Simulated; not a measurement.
An unnamed-code run. Input:

Unnamed-code input:
```yaml
crystal:
  lattice:
    - [3.5059600922, 0.0, 0.0]
    - [0.0, 3.5059600922, 0.0]
    - [0.0, 0.0, 3.5059600922]
  atoms:
    - { symbol: Si, position: [0.0, 0.0, 0.0] }
    - { symbol: Ni, position: [0.0, 0.5, 0.5] }
    - { symbol: Ni, position: [0.5, 0.0, 0.5] }
    - { symbol: Ni, position: [0.5, 0.5, 0.0] }
kpoints:
  mp_grid: { grid: [12, 12, 12] }
basis: { xc_grid: 2 }
hamiltonian:
  xc: pbe
  pseudopotentials: { kind: paw }
scf:
  occupations: { method: gaussian, width: 0.05 }
relax:
  f_tol: 0.01
  max_steps: 60
  cell: { stress_tol: 0.03 }
output: { eigenvalues: true }
```

Output (shortened):

```
Relaxation: its limit of steps is 60 (relax.max_steps)
Pseudopotentials: kind: paw
Pseudopotential: Si, paw, valence charge 4
Pseudopotential: Ni, paw, valence charge 18
Functional definition: PBE
Crystal: 4 atoms, lattice volume = 43.094 Å³
Basis set: ecut = 420 eV, 847 PW (Γ), exchange–correlation on 48×48×48 points (8 copies of the dense FFT grid, shifted against one another)
Bands: 35, of which v1, the nominal top of the filled ones, is band 29 counted from 1 (28 counted from 0)
Symmetry: 48 space group operations
Space group: Pm-3m (ITA 221), of the structure as read, at distance tolerance 3.5e-5 Å
k-points: 84 of 1728
Initial wavefunctions: pseudopotential atomic-orbital guess
Eigensolver: davidson
Functional: x = pbe(κ = 0.804, μ = 0.2195149727645171), c = pbe(β = 0.06672455060314922)
all-band conjugate gradients solve this SCF's bands
SCF 1 converged in 6 iterations: F = -18156.801703 eV  dr2 = 8.03e-8
relax step   1: F+E_penalty+E_count = -18156.80170252 eV  Δ(F+E_penalty+E_count) = +0.000e0 eV  max|allowed force component| = 0.0 eV/Å  Δτ_max = 0.0000 Å  P = +0.055 GPa  Ω = 43.094 Å³  (6 SCF iters, dr2 threshold 1.00e-7 eV, accepted)
density extrapolation: transplant  |δρ|_rms = 3.024e-2 e/Å³  SAD shift = 3.743e-4 e/Å³
Crystal: 4 atoms, lattice volume = 43.100 Å³
Initial density: handed on by an earlier stage of this run
Initial wavefunctions: those handed on with the density
SCF 2 converged in 6 iterations: F = -18156.801702 eV  dr2 = 3.77e-12
relax step   2: F+E_penalty+E_count = -18156.80170211 eV  Δ(F+E_penalty+E_count) = +4.070e-7 eV  max|allowed force component| = 0.0 eV/Å  Δτ_max = 0.0000 Å  P = +0.026 GPa  Ω = 43.100 Å³  energy of the carried Pulay correction = -1.880e-6 eV  (6 SCF iters, …
Crystal: 4 atoms, lattice volume = 43.100 Å³
Initial wavefunctions: pseudopotential atomic-orbital guess (no wavefunctions were taken with the density)
SCF 3 converged in 9 iterations: F = -18156.801702 eV  dr2 = 2.20e-14
relax step   3: F+E_penalty+E_count = -18156.80170211 eV  Δ(F+E_penalty+E_count) = -7.276e-12 eV  max|allowed force component| = 0.0 eV/Å  Δτ_max = 0.0000 Å  P = +0.026 GPa  Ω = 43.100 Å³  stress off target by 2.62e-2 GPa  SCF on the basis re-selected at this …
SCF converged after 9 iterations
Stability not checked: this state was not tested for a lower state beside it, because too few of the mixer's solves of this state at the end of the SCF gave a …
Free energy (F): -18156.801702 eV
Harris-Foulkes:  -18156.801702 eV  (|F-HF|=7.28e-12)
Internal energy: -18156.798678 eV  (E = F + TS)
E sigma→0 (E₀):  -18156.800190 eV
Entropy (-TS):   -0.003024 eV (-0.756 meV/atom)
Fermi energy:    17.506181 eV
--- Per-component energies (eV) ---
  E_band       = -844.619928
  E_kinetic    = 895.880165
  E_local      = -11627.296800  (includes V_loc(G=0)·N_el)
  E_nonlocal   = 1931.879115
  E_hartree    = 4958.501641
  E_xc         = -313.177309
  E_vxc        = -379.753991  (∫ρ·V_xc dr)
  E_paw        = -5403.907049  (= ΣΔE_a)
  E_vpaw       = -1582.333263  (= ΣTr[D̂ρ^β])
  E_aug_tail   = 0.001552  (compensation charges beyond the density's cutoff)
  E_ewald      = -8598.679995
  E_smearing   = -0.003024  (= −TS)
  E_closure    =  0.000000  (closes the sum)
  Σ components = -18156.801702   (vs F -18156.801702, Δ=0.00e0)
--- Forces (eV/Å), atoms counted from 1 ---
  atom   1  Si     0.00000000     0.00000000     0.00000000
  atom   2  Ni     0.00000000     0.00000000     0.00000000
  atom   3  Ni     0.00000000     0.00000000     0.00000000
  atom   4  Ni     0.00000000     0.00000000     0.00000000
  max |Σ_I F_I| component: 0.0 eV/Å
--- Stress (GPa, compression-positive) ---
        0.026206       0.000000       0.000000
        0.000000       0.026206       0.000000
        0.000000       0.000000       0.026206
  P = ⅓ Tr σ = 0.0262 GPa (0.262 kbar)
  The stress holds the Pulay correction. Without it, at fixed plane waves, as pw.x and ABINIT print it: P = -0.0263 GPa
  The stress includes an estimate of the error left by incomplete SCF convergence (largest component 0.0000 GPa).
--- Band table (eV; the first three rows and the last of 84) ---
  k-point 0: bands = ["-85.6740", "-85.6382", "-85.6382", "-46.1466", "-46.1466", "-46.1466", "-46.0907", "-46.0907", "-46.0907", "-45.9258", "-45.9258", "-45.9258", "5.5196", "12.5834", "13.4224", "13.4224", "13.9492", "13.9492", "13.9492", "15.9591", …
  k-point 1: bands = ["-85.6734", "-85.6387", "-85.6382", "-46.1454", "-46.1454", "-46.1449", "-46.0911", "-46.0911", "-46.0908", "-45.9278", "-45.9267", "-45.9267", "5.6011", "12.6002", "13.3029", "13.4806", "13.9418", "13.9418", "13.9731", "15.7779", …
  k-point 2: bands = ["-85.6718", "-85.6403", "-85.6381", "-46.1417", "-46.1417", "-46.1401", "-46.0923", "-46.0923", "-46.0911", "-45.9335", "-45.9291", "-45.9291", "5.8425", "12.4872", "13.0701", "13.6488", "13.9155", "13.9155", "14.0419", "15.5172", …
  k-point 83: bands = ["-85.6500", "-85.6500", "-85.6500", "-46.1712", "-46.1712", "-46.1712", "-46.0921", "-46.0368", "-46.0368", "-46.0368", "-45.8932", "-45.8932", "9.3268", "13.2022", "13.2022", "13.2022", "13.7309", "13.7309", "13.7309", "15.2955", …
  band table: 35 of 35 bands, residual norms ≤ 1.0e-3 eV
--- Relaxed structure (2 steps of the walk, 2 accepted, 1 SCFs on fresh bases) ---
  F+E_penalty+E_count = -18156.80170211 eV   max|allowed force component| = 0.0 eV/Å   (the final SCF, on the basis selected at the relaxed cell)
to start a new deck from the relaxed geometry:
  cell:  # Å, volume = 43.1002 Å³
    - [3.5061159929010888, 0.0, 0.0]
    - [0.0, 3.5061159929010888, 0.0]
    - [0.0, 0.0, 3.5061159929010888]
  atoms:
    - { symbol: Si, position: [0.0, 0.0, 0.0] }
    - { symbol: Ni, position: [0.0, 0.5, 0.5] }
    - { symbol: Ni, position: [0.5, 0.0, 0.5] }
    - { symbol: Ni, position: [0.5, 0.5, 0.0] }
```

Cost: around 28 core-seconds (rough) on shared cores.

Symmetry was held in the PBE relaxation. The run is not spin-polarised.

Potentials: the later of the program's two PAW sets.

The unnamed code is a plane-wave DFT program.
